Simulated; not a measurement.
A: SnO2 (rutile), a = 4.769 Å, b = 4.769 Å, c = 3.212 Å, α = 90.00°, β = 90.00°, γ = 90.00°
B: PdCl₂ (space group Pnnm), a = 3.8116 Å, b = 11.3092 Å, c = 3.3610 Å, α = 90.00°, β = 90.00°, γ = 90.00°
C: Ta4N5 (space group I4/m), a = 6.8237 Å, b = 6.8237 Å, c = 4.2566 Å, α = 90.00°, β = 90.00°, γ = 90.00°
D: YOF (space group R-3m), a = b = 3.7742 Å, c = 18.8184 Å, α = β = 90.00°, γ = 120.00°

Scan: energy against volume (even scaling of the relaxed cell, symmetry kept). One method and one kind of scan serve all of them; meshes and ranges differ. All were relaxed with their symmetry unable to fall. PdCl2 is run without spin polarisation and with no Hubbard U. Spin-orbit coupling is left out. Ta4N5 is run without spin polarisation. The relaxation of PdCl2 began in P2/m and ended in this group. The relaxation of SnO2 began in Imma and ended in this group. This structure of Ta4N5 comes from the Materials Project and wasn't matched to a measured cell, so whether it has been observed is unchecked. YOF is run without spin polarisation.

Put the candidates in order of bulk modulus at fixed cell shape (fitted), lowest first, for PBEsol (plane waves to 420 eV, PAW, scalar-relativistic).

B (16.5 GPa), D (143 GPa), A (195 GPa), C (313 GPa)

(Under strain, the slope of the energy per volume gives the stress and its curvature an elastic modulus.)
